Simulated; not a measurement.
**How far is this CdSnSe2 from the hull?**

Computed with DFT PBE, scalar-relativistic, plane waves, PAW. All cells share a 420 eV cutoff and Γ-centred k meshes spaced at most about 0.3 Å⁻¹ (about 0.25 or finer for metals, 2π included). No spin polarisation.

Formation energies are uncorrected and refer to the elements' standard structures at the same level. The references include grey tin.

All energies are static (0 K, no zero-point motion). No dispersion correction is applied, so the spacing and binding between layers, chains or molecules are poorly described (SnSe Pnma). The reference form of Se is held partly by dispersion forces, which this level lacks.

The competitors are the elements and 5 reference phases of this chemical system (from databases or known types: CdSe, CdSe2, CdSn, SnSe, SnSe2), relaxed at the same level; other known phases may be missing.

The candidate was reached from: perovskite family, infinite layers.

```
Cd Sn Se
1.0
     5.70954    0.00000    0.00000
     0.00000    5.70954    0.00000
     0.00000    0.00000    3.06594
Cd Sn Se
1 1 2
Cartesian
  2.8548 2.8548 1.5330
  0.0000 0.0000 0.0000
  2.8548 0.0000 0.0000
  0.0000 2.8548 0.0000
```

Q: Where does it stand against these competitors?

A: Not stable. Its formation energy is -0.097 eV/atom. The lowest competing mixture at this composition is this:

```tsv
phase	space group	source	share of atoms	ΔE_f (eV/atom)
CdSe	F-43m (No. 216)	Materials Project	0.5000	-0.633
SnSe	Pnma (No. 62)	Materials Project	0.5000	-0.438
```

The mixture lies at -0.535 eV/atom, and the candidate lies 0.44 eV/atom above it. The candidate matches no cell in the subsets of the Crystallography Open Database and the Materials Project at hand. The margin is far too high for a likely synthesis.
